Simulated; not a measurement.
Geometry optimisation: input, command and trajectory.

```yaml
crystal:
  lattice:
    - [5.5985641464, 0.0, 0.0]
    - [-2.7992820732, 4.8484987755, 0.0]
    - [0.0, 0.0, 6.0313498016]
  atoms:
    - { symbol: Si, position: [0.0455, 0.3763, 0.25] }
    - { symbol: Si, position: [0.6692, 0.0455, 0.75] }
    - { symbol: Si, position: [0.6237, 0.6692, 0.25] }
    - { symbol: Si, position: [0.9545, 0.6237, 0.75] }
    - { symbol: Si, position: [0.3308, 0.9545, 0.25] }
    - { symbol: Si, position: [0.3763, 0.3308, 0.75] }
    - { symbol: S, position: [0.3333333333, 0.6666666667, 0.25] }
    - { symbol: S, position: [0.6666666667, 0.3333333333, 0.75] }
basis:
  ecutwfc: 420
kpoints:
  mp_grid: { grid: [6, 6, 4] }
hamiltonian:
  xc: pbe
scf:
  occupations: { method: gaussian, width: 0.1 }
  lower_state_search: "off"
output:
  forces: true
  stress: true
  eigenvalues: true
relax:
  adjacent_minimum: "off"
  f_tol: 0.04
  max_steps: 70
  cell: { stress_tol: 0.4 }
```

```bash
dft run input.yaml --threads 1 --pin off --max-ram 2560MiB --backend cpu --events-out ev --progress --plain --runs-dir out
```

Computed with DFT PBE, scalar-relativistic, plane waves, PAW.

Of 15 frames 10 are shown, positions in Å and forces in eV/Å; the SCF threshold varies from step to step. Steps run on the plane waves of an earlier cell, with a Pulay correction in the pressure. The basis is chosen afresh for the last frame, the zero of the energies, and at times for earlier ones too; energy and pressure step there, also at an unchanged geometry. Here that happened at step 15 (-5 meV/atom, 0.2 GPa); the frames before carry an error of that size.

```xyz
8
Lattice="5.5986 0.0000 0.0000 -2.7993 4.8485 0.0000 0.0000 0.0000 6.0313" Properties=species:S:1:pos:R:3:forces:R:3 pbc="T T T" step=1 free_energy_over_end_meV_per_atom=4533.87 pressure_GPa=77.00
Si   -0.7986    1.8245    1.5078  -13.0344  -22.8306    0.0000
Si    3.6192    0.2206    4.5235   13.2547  -22.7034    0.0000
Si    1.6185    3.2446    1.5078   26.2891    0.1271    0.0000
Si    3.5979    3.0240    4.5235   13.0344   22.8306    0.0000
Si   -0.8199    4.6279    1.5078  -13.2547   22.7034    0.0000
Si    1.1807    1.6039    4.5235  -26.2891   -0.1271    0.0000
S     0.0000    3.2323    1.5078    0.0000    0.0000    0.0000
S     2.7993    1.6162    4.5235    0.0000    0.0000    0.0000
8
Lattice="5.7957 0.0000 0.0000 -2.8978 5.0192 0.0000 0.0000 0.0000 5.6622" Properties=species:S:1:pos:R:3:forces:R:3 pbc="T T T" step=3 free_energy_over_end_meV_per_atom=1034.23 pressure_GPa=10.04
Si   -0.9602    1.6187    1.4156   -2.0836   -4.2498    0.0000
Si    3.9137   -0.0221    4.2467    2.6387   -3.9293    0.0000
Si    1.9760    3.3783    1.4156    4.7222    0.3205    0.0000
Si    3.8580    3.4004    4.2467    2.0836    4.2498    0.0000
Si   -1.0159    5.0413    1.4156   -2.6387    3.9293    0.0000
Si    0.9218    1.6409    4.2467   -4.7222   -0.3205    0.0000
S     0.0000    3.3461    1.4156    0.0000    0.0000    0.0000
S     2.8978    1.6731    4.2467    0.0000    0.0000    0.0000
8
Lattice="5.7546 0.0000 0.0000 -2.8773 4.9837 0.0000 0.0000 0.0000 5.3673" Properties=species:S:1:pos:R:3:forces:R:3 pbc="T T T" step=4 free_energy_over_end_meV_per_atom=612.05 pressure_GPa=2.12
Si   -0.9570    1.4525    1.3418   -0.7286   -2.5154    0.0000
Si    4.0182   -0.1026    4.0255    1.8141   -1.8887    0.0000
Si    2.0979    3.4286    1.3418    2.5427    0.6268    0.0000
Si    3.8343    3.5312    4.0255    0.7286    2.5154    0.0000
Si   -1.1409    5.0862    1.3418   -1.8141    1.8887    0.0000
Si    0.7794    1.5550    4.0255   -2.5427   -0.6268    0.0000
S     0.0000    3.3224    1.3418    0.0000    0.0000    0.0000
S     2.8773    1.6612    4.0255    0.0000    0.0000    0.0000
8
Lattice="5.6104 0.0000 0.0000 -2.8052 4.8587 0.0000 0.0000 0.0000 4.8590" Properties=species:S:1:pos:R:3:forces:R:3 pbc="T T T" step=6 free_energy_over_end_meV_per_atom=313.42 pressure_GPa=4.93
Si   -0.8606    1.1250    1.2147   -0.5392    0.1848    0.0000
Si    4.2058   -0.1828    3.6442   -0.4296   -0.3746    0.0000
Si    2.2612    3.5509    1.2147    0.1096   -0.5594    0.0000
Si    3.6658    3.7338    3.6442    0.5392   -0.1848    0.0000
Si   -1.4006    5.0415    1.2147    0.4296    0.3746    0.0000
Si    0.5439    1.3078    3.6442   -0.1096    0.5594    0.0000
S     0.0000    3.2391    1.2147    0.0000    0.0000    0.0000
S     2.8052    1.6196    3.6442    0.0000    0.0000    0.0000
8
Lattice="5.7307 0.0000 0.0000 -2.8653 4.9629 0.0000 0.0000 0.0000 4.5574" Properties=species:S:1:pos:R:3:forces:R:3 pbc="T T T" step=7 free_energy_over_end_meV_per_atom=261.92 pressure_GPa=4.77
Si   -0.8769    1.1531    1.1393   -0.0575   -0.0734    0.0000
Si    4.2936   -0.1828    3.4180    0.0348   -0.0864    0.0000
Si    2.3051    3.6270    1.1393    0.0923   -0.0131    0.0000
Si    3.7422    3.8098    3.4180    0.0575    0.0734    0.0000
Si   -1.4283    5.1457    1.1393   -0.0348    0.0864    0.0000
Si    0.5602    1.3359    3.4180   -0.0923    0.0131    0.0000
S     0.0000    3.3086    1.1393    0.0000    0.0000    0.0000
S     2.8653    1.6543    3.4180    0.0000    0.0000    0.0000
8
Lattice="6.2330 0.0000 0.0000 -3.1165 5.3980 0.0000 0.0000 0.0000 4.2257" Properties=species:S:1:pos:R:3:forces:R:3 pbc="T T T" step=9 free_energy_over_end_meV_per_atom=154.75 pressure_GPa=1.61
Si   -0.7255    1.2770    1.0564    0.3874    0.1052    0.0000
Si    4.7644    0.0102    3.1692    0.1026    0.3880    0.0000
Si    2.3734    4.1311    1.0564   -0.2847    0.2829    0.0000
Si    3.8421    4.1210    3.1692   -0.3874   -0.1052    0.0000
Si   -1.6478    5.3878    1.0564   -0.1026   -0.3880    0.0000
Si    0.7431    1.2668    3.1692    0.2847   -0.2829    0.0000
S     0.0000    3.5986    1.0564    0.0000    0.0000    0.0000
S     3.1165    1.7993    3.1692    0.0000    0.0000    0.0000
8
Lattice="6.4268 0.0000 0.0000 -3.2134 5.5658 0.0000 0.0000 0.0000 4.4187" Properties=species:S:1:pos:R:3:forces:R:3 pbc="T T T" step=10 free_energy_over_end_meV_per_atom=96.08 pressure_GPa=-2.27
Si   -0.5323    1.3777    1.1047    0.3784   -0.0557    0.0000
Si    4.9675    0.2278    3.3141    0.2374    0.2998    0.0000
Si    2.2864    4.4159    1.1047   -0.1409    0.3555    0.0000
Si    3.7457    4.1881    3.3141   -0.3784    0.0557    0.0000
Si   -1.7541    5.3379    1.1047   -0.2374   -0.2998    0.0000
Si    0.9270    1.1499    3.3141    0.1409   -0.3555    0.0000
S     0.0000    3.7105    1.1047    0.0000    0.0000    0.0000
S     3.2134    1.8553    3.3141    0.0000    0.0000    0.0000
8
Lattice="6.5893 0.0000 0.0000 -3.2947 5.7065 0.0000 0.0000 0.0000 4.2210" Properties=species:S:1:pos:R:3:forces:R:3 pbc="T T T" step=12 free_energy_over_end_meV_per_atom=7.45 pressure_GPa=-0.49
Si   -0.0822    1.4672    1.0553    0.0734    0.0160    0.0000
Si    5.2776    0.6624    3.1658    0.0228    0.0716    0.0000
Si    2.0651    4.9017    1.0553   -0.0506    0.0555    0.0000
Si    3.3768    4.2393    3.1658   -0.0734   -0.0160    0.0000
Si   -1.9829    5.0441    1.0553   -0.0228   -0.0716    0.0000
Si    1.2296    0.8048    3.1658    0.0506   -0.0555    0.0000
S     0.0000    3.8043    1.0553    0.0000    0.0000    0.0000
S     3.2947    1.9022    3.1658    0.0000    0.0000    0.0000
8
Lattice="6.5774 0.0000 0.0000 -3.2887 5.6962 0.0000 0.0000 0.0000 4.2057" Properties=species:S:1:pos:R:3:forces:R:3 pbc="T T T" step=13 free_energy_over_end_meV_per_atom=4.85 pressure_GPa=-0.09
Si   -0.0067    1.4686    1.0514    0.0059    0.0125    0.0000
Si    5.3022    0.7286    3.1543   -0.0079    0.0114    0.0000
Si    2.0202    4.9561    1.0514   -0.0138   -0.0011    0.0000
Si    3.2954    4.2276    3.1543   -0.0059   -0.0125    0.0000
Si   -2.0135    4.9677    1.0514    0.0079   -0.0114    0.0000
Si    1.2686    0.7401    3.1543    0.0138    0.0011    0.0000
S     0.0000    3.7975    1.0514    0.0000    0.0000    0.0000
S     3.2887    1.8987    3.1543    0.0000    0.0000    0.0000
8
Lattice="6.5880 0.0000 0.0000 -3.2940 5.7054 0.0000 0.0000 0.0000 4.1873" Properties=species:S:1:pos:R:3:forces:R:3 pbc="T T T" step=15 free_energy_over_end_meV_per_atom=0.00 pressure_GPa=-0.08
Si    0.0063    1.4756    1.0468   -0.0060   -0.0311    0.0000
Si    5.3133    0.7432    3.1405    0.0240   -0.0207    0.0000
Si    2.0130    4.9730    1.0468    0.0299    0.0104    0.0000
Si    3.2877    4.2298    3.1405    0.0060    0.0311    0.0000
Si   -2.0193    4.9621    1.0468   -0.0240    0.0207    0.0000
Si    1.2810    0.7323    3.1405   -0.0299   -0.0104    0.0000
S     0.0000    3.8036    1.0468    0.0000    0.0000    0.0000
S     3.2940    1.9018    3.1405    0.0000    0.0000    0.0000
```

The start puts this composition into another compound's structure type, which needn't suit it. At the end the space group is P6_3/mmc (tolerance 0.05 Å).

Time: 87 s on 1 thread of Arm Neoverse V2, on a shared host, peak memory 0.42 GiB.

The k mesh is coarse. 